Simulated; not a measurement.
Input file for the program:

Input:
```yaml
crystal:
  lattice:
    - [3.4470344473, 0.0, 0.0]
    - [-1.7235172236, 2.985219399, 0.0]
    - [0.0, 0.0, 5.5459148727]
  atoms:
    - { symbol: Tl, position: [0.3333333333, 0.6666666667, 0.75] }
    - { symbol: Tl, position: [0.6666666667, 0.3333333333, 0.25] }
kpoints:
  mp_grid: { grid: [14, 14, 8] }
basis: { xc_grid: 2 }
hamiltonian:
  xc: pbesol
  pseudopotentials: { kind: paw }
scf:
  occupations: { method: gaussian, width: 0.1 }
relax:
  f_tol: 0.002
  max_steps: 60
  cell: { stress_tol: 0.008 }
output: { eigenvalues: true }
```

Output (shortened):

```
Pseudopotential: Tl, paw, valence charge 13
Functional definition: PBEsol
Crystal: 2 atoms, lattice volume = 57.068 Å³
Basis set: ecut = 420 eV, 1099 PW (Γ), exchange–correlation on 48×48×80 points (8 copies of the dense FFT grid, shifted against one another)
Bands: 17, of which v1, the nominal top of the filled ones, is band 13 counted from 1 (12 counted from 0)
Symmetry: 24 space group operations
Space group: P63/mmc (ITA 194), of the structure as read, at distance tolerance 3.9e-5 Å
k-points: 120 of 1568
SCF 1 converged in 6 iterations: F = -22591.348411 eV  dr2 = 7.06e-9
relax step   1: F+E_penalty+E_count = -22591.34841127 eV  Δ(F+E_penalty+E_count) = +0.000e0 eV  max|allowed force component| = 2.313e-17 eV/Å  Δτ_max = 0.0000 Å  P = +0.035 GPa  Ω = 57.068 Å³  (6 SCF iters, dr2 threshold 1.00e-7 eV, accepted)
Crystal: 2 atoms, lattice volume = 57.117 Å³
SCF 2 converged in 3 iterations: F = -22591.348410 eV  dr2 = 5.22e-9
relax step   2: F+E_penalty+E_count = -22591.34841008 eV  Δ(F+E_penalty+E_count) = +1.185e-6 eV  max|allowed force component| = 2.833e-17 eV/Å  Δτ_max = 0.0000 Å  P = +0.006 GPa  Ω = 57.117 Å³  energy of the carried Pulay correction = -1.250e-5 eV  (3 SCF …
Crystal: 2 atoms, lattice volume = 57.160 Å³
SCF 3 converged in 4 iterations: F = -22591.348415 eV  dr2 = 6.07e-10
relax step   3: F+E_penalty+E_count = -22591.34841454 eV  Δ(F+E_penalty+E_count) = -4.453e-6 eV  max|allowed force component| = 2.255e-17 eV/Å  Δτ_max = 0.0000 Å  P = -0.017 GPa  Ω = 57.160 Å³  energy of the carried Pulay correction = -2.314e-5 eV  (4 SCF …
Crystal: 2 atoms, lattice volume = 57.158 Å³
SCF 4 converged in 4 iterations: F = -22591.348445 eV  dr2 = 1.55e-10
relax step   4: F+E_penalty+E_count = -22591.34844455 eV  Δ(F+E_penalty+E_count) = -3.001e-5 eV  max|allowed force component| = 3.701e-17 eV/Å  Δτ_max = 0.0000 Å  P = -0.008 GPa  Ω = 57.158 Å³  energy of the carried Pulay correction = -2.240e-5 eV  (4 SCF …
Crystal: 2 atoms, lattice volume = 57.226 Å³
Basis set: ecut = 420 eV, 1105 PW (Γ), exchange–correlation on 48×48×80 points (8 copies of the dense FFT grid, shifted against one another)
SCF 5 converged in 5 iterations: F = -22591.348165 eV  dr2 = 1.42e-9
relax step   5: F+E_penalty+E_count = -22591.34816479 eV  Δ(F+E_penalty+E_count) = +2.798e-4 eV  max|allowed force component| = 3.701e-17 eV/Å  Δτ_max = 0.0000 Å  P = +0.014 GPa  Ω = 57.226 Å³  energy of the carried Pulay correction = -3.774e-5 eV  (5 SCF …
Crystal: 2 atoms, lattice volume = 57.165 Å³
SCF 6 converged in 8 iterations: F = -22591.348468 eV  dr2 = 1.77e-13
relax step   6: F+E_penalty+E_count = -22591.34846796 eV  Δ(F+E_penalty+E_count) = -2.342e-5 eV  max|allowed force component| = 7.864e-17 eV/Å  Δτ_max = 0.0000 Å  P = +0.001 GPa  Ω = 57.165 Å³  energy of the carried Pulay correction = -2.362e-5 eV  (8 SCF iters, accepted)
Crystal: 2 atoms, lattice volume = 57.172 Å³
SCF 7 converged in 6 iterations: F = -22591.348467 eV  dr2 = 4.83e-13
relax step   7: F+E_penalty+E_count = -22591.34846673 eV  Δ(F+E_penalty+E_count) = +1.237e-6 eV  max|allowed force component| = 2.949e-17 eV/Å  Δτ_max = 0.0000 Å  P = +0.000 GPa  Ω = 57.172 Å³  energy of the carried Pulay correction = -2.532e-5 eV  (6 SCF iters, accepted)
Crystal: 2 atoms, lattice volume = 57.172 Å³
SCF 8 converged in 5 iterations: F = -22591.348489 eV  dr2 = 6.75e-14
relax step   8: F+E_penalty+E_count = -22591.34848920 eV  Δ(F+E_penalty+E_count) = -2.247e-5 eV  max|allowed force component| = 2.486e-17 eV/Å  Δτ_max = 0.0000 Å  P =  0.000 GPa  Ω = 57.172 Å³  stress off target by 3.17e-3 GPa  SCF on the basis re-selected at …
SCF converged after 5 iterations
Stability not checked: this state was not tested for a lower state beside it, because too few of the mixer's solves of this state at the end of the SCF gave a …
Free energy (F): -22591.348489 eV
Harris-Foulkes:  -22591.348489 eV  (|F-HF|=7.28e-12)
Internal energy: -22591.343004 eV  (E = F + TS)
E sigma→0 (E₀):  -22591.345747 eV
Entropy (-TS):   -0.005485 eV (-2.743 meV/atom)
Fermi energy:    10.265991 eV
--- Per-component energies (eV) ---
  E_band       = 12.494492
  E_kinetic    = 667.233110
  E_local      = -1750.483971  (includes V_loc(G=0)·N_el)
  E_nonlocal   = 638.271287
  E_hartree    = 644.610815
  E_xc         = -457.820560
  E_vxc        = -284.743947  (∫ρ·V_xc dr)
  E_paw        = -20034.777822  (= ΣΔE_a)
  E_vpaw       = -547.003685  (= ΣTr[D̂ρ^β])
  E_aug_tail   = 0.000068  (compensation charges beyond the density's cutoff)
  E_ewald      = -2298.452461
  E_core_change = 0.076530  (= ΣΔE_core)
  E_smearing   = -0.005485  (= −TS)
  E_closure    =  0.000000  (closes the sum)
  Σ components = -22591.348489   (vs F -22591.348489, Δ=0.00e0)
--- Forces (eV/Å), atoms counted from 1 ---
  atom   1  Tl     0.00000000     0.00000000     0.00000000
  atom   2  Tl     0.00000000     0.00000000     0.00000000
  max |Σ_I F_I| component: 4.63e-18 eV/Å
--- Stress (GPa, compression-positive) ---
       -0.001689       0.000000       0.000000
        0.000000      -0.001689       0.000000
        0.000000       0.000000       0.003172
  P = ⅓ Tr σ = -0.0001 GPa (-0.001 kbar)
--- Band table (eV; the first three rows and the last of 120) ---
  k-point 0: bands = ["-1.5280", "-1.2902", "-1.2711", "-1.2711", "-1.2162", "-1.2162", "-1.1604", "-1.1604", "-0.8151", "-0.8151", "0.1657", "5.1584", "7.3682", "18.1531", "18.1531", "20.2445", "20.2445"]
  k-point 1: bands = ["-1.5165", "-1.2929", "-1.2889", "-1.2889", "-1.2258", "-1.2258", "-1.1272", "-1.1272", "-0.8206", "-0.8206", "0.2515", "4.4893", "8.2079", "18.2224", "18.2224", "20.0586", "20.1627"]
  k-point 2: bands = ["-1.4840", "-1.3111", "-1.3111", "-1.3065", "-1.2505", "-1.2505", "-1.0614", "-1.0614", "-0.8390", "-0.8390", "0.5156", "3.4227", "9.7853", "17.9575", "18.4250", "18.4250", "19.9233"]
  k-point 119: bands = ["-1.4561", "-1.4561", "-1.2278", "-1.2278", "-1.1290", "-1.1290", "-1.0263", "-1.0263", "-0.8020", "-0.8020", "6.0819", "6.0819", "9.1381", "9.1381", "10.7102", "10.7102", "17.8352"]
--- Relaxed structure (7 steps of the walk, 6 accepted, 1 SCFs on fresh bases) ---
  F+E_penalty+E_count = -22591.34848920 eV   max|allowed force component| = 2.486e-17 eV/Å   (the final SCF, on the basis selected at the relaxed cell)
  cell:  # Å, volume = 57.1718 Å³
    - [3.4606566806729044, -2.8981625786973574e-11, 0.0]
    - [-1.7303283403113534, 2.9970165992535582, 1.1639065142456177e-19]
    - [0.0, 2.1622954915239105e-19, 5.512312400037155]
  atoms:
    - { symbol: Tl, position: [0.33333333333333337, 0.6666666666666669, 0.7500000000000001] }
    - { symbol: Tl, position: [0.6666666666666667, 0.33333333333333337, 0.25] }
```

Cost: around 50 core-seconds (rough) on shared cores.

Space group P6_3/mmc (hcp (Mg type)). Symmetry was held in the PBEsol relaxation. Spin–orbit coupling is left out wherever it is not named.

Potentials: the later of the program's two PAW sets.

The program is a plane-wave DFT code.
